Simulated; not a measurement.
# Is this Ca2SiS6 stable against decomposition?

Computed with an electronic-structure code, DFT PBE, scalar-relativistic, plane waves, PAW. All cells share a 420 eV cutoff and Γ-centred k meshes spaced at most about 0.3 Å⁻¹ (about 0.25 or finer for metals, 2π included). No spin polarisation.

Energies over the elements count from the elements' standard structures at the same level, with no fitted energy shifts.

Temperature and zero-point effects are left out. A magnetic state wasn't ruled out in cells without spin, among them Ca2SiS6 Fm-3m. The reference form of S is held partly by dispersion forces, which this level lacks.

The competitors are the elements and 9 reference phases of this chemical system (from databases or known types, among them Ca2Si, Ca2SiS4, Ca3Si4, Ca5Si3, CaS, CaSi, CaSi2, SiS2), relaxed at the same level; other known phases may be missing.

The candidate was reached from: ordered vacancies on the cation sites of perovskite.

```cif
data_structure
_symmetry_space_group_name_H-M 'Fm-3m'
_symmetry_Int_Tables_number 225
_cell_length_a 9.0080
_cell_length_b 9.0080
_cell_length_c 9.0080
_cell_angle_alpha 90.000
_cell_angle_beta 90.000
_cell_angle_gamma 90.000
_cell_volume 730.95
loop_
_atom_site_label
_atom_site_type_symbol
_atom_site_symmetry_multiplicity
_atom_site_Wyckoff_symbol
_atom_site_fract_x
_atom_site_fract_y
_atom_site_fract_z
_atom_site_occupancy
Ca1 Ca 8 c 0.25000 0.75000 0.75000 1
Si1 Si 4 a 0.00000 0.00000 0.00000 1
S1 S 24 e 0.24800 0.00000 0.00000 1
```

The lowest competing mixture at this composition:

```csv
phase,space group,source,share of atoms,ΔE_f (eV/atom)
S,-,element,0.2222,-0.0011
Ca2SiS4,Pnma (No. 62),Materials Project,0.7778,-1.563
```

The lowest database cell of S (-0.0011) lies slightly below the reference, hence the non-zero entry.

Q: What are the hull's energy here, the candidate's formation energy and its margin?

A: The hull lies at -1.216 eV/atom, the weighted sum of the last column. The candidate has -0.661 eV/atom, which is 0.55 eV/atom above it. The candidate matches no cell in the subsets of the Crystallography Open Database and the Materials Project at hand. A phase this far over the hull is unlikely to be made.
